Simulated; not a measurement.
Total density of states per atom from plane-wave PAW r²SCAN, in 0.25 eV bins, energy from the valence-band maximum:

```
E (eV) | states/eV/atom
    -7.85 |  0.00
    -7.60 |  0.00
    -7.35 |  0.00
    -7.10 |  0.00
    -6.85 |  0.00
    -6.60 |  0.00
    -6.35 |  0.00
    -6.10 |  0.00
    -5.85 | ####### 0.22
    -5.60 | ############################## 0.98
    -5.35 | ####################### 0.76
    -5.10 | ############# 0.42
    -4.85 | ######### 0.30
    -4.60 | ######### 0.28
    -4.35 | ###### 0.19
    -4.10 | ##### 0.16
    -3.85 | #### 0.13
    -3.60 | ##### 0.15
    -3.35 | ############# 0.42
    -3.10 | #################### 0.64
    -2.85 | ############### 0.50
    -2.60 | ######################## 0.78
    -2.35 | ###################### 0.74
    -2.10 | ###################### 0.73
    -1.85 | ########################### 0.88
    -1.60 | ############################ 0.93
    -1.35 | ############################## 0.98
    -1.10 | ####################### 0.75
    -0.85 | ############## 0.46
    -0.60 | ########## 0.32
    -0.35 | ###### 0.20
    -0.10 | ## 0.06
     0.15 |  0.00
     0.40 |  0.00
     0.65 |  0.00
     0.90 |  0.00
     1.15 |  0.00
     1.40 |  0.00
     1.65 |  0.01
     1.90 | ## 0.05
     2.15 | ######### 0.28
     2.40 | ################ 0.53
     2.65 | ##################### 0.69
     2.90 | ########################## 0.86
     3.15 | ################### 0.62
     3.40 | #################### 0.66
     3.65 | ############## 0.46
     3.90 | ##################### 0.69
     4.15 | ########################## 0.85
     4.40 | ######### 0.31
     4.65 | ####################### 0.74
     4.90 | ############################# 0.94
     5.15 | ##################### 0.70
     5.40 | ########################### 0.87
     5.65 | #################### 0.66
     5.90 | ######################## 0.77
```

Question: Which of these materials gives this?
(A) InP, P6_3mc (In on 2b, P on 2b, In on 2a, P on 2a)
(B) B6P, R-3m (B on 18h, B on 18h, P on 6c)
(C) GaP, zinc blende
(D) BP, Pm-3n (B on 6d, P on 6c)

Answer: A, InP, P6_3mc (In on 2b, P on 2b, In on 2a, P on 2a). The computed gap is 1.06 eV, direct at Γ, and so smaller than the table suggests: the steep lowest conduction band holds so few states that they round to 0.00. Top 1 eV of the valence band: P 3p 82 %, In 5p 15 %. Bottom 1 eV of the conduction band: In 5s 33 %, P 3s 24 %, In 5p 22 %, P 3p 15 %. Projections are on Löwdin-orthogonalised atomic valence shells; empty p or d shells of many metals are not among them.

The start of the workflow was typed in or built on a structure type; the Crystallography Open Database copy checked does not list it. It is not the phase usual at ambient conditions (space group No. 216). The cell was relaxed with r²SCAN under the symmetry of its start; its stability against distortions is not shown here. Spin–orbit coupling is left out wherever it is not named.

Potentials: the earlier of the program's two PAW sets.
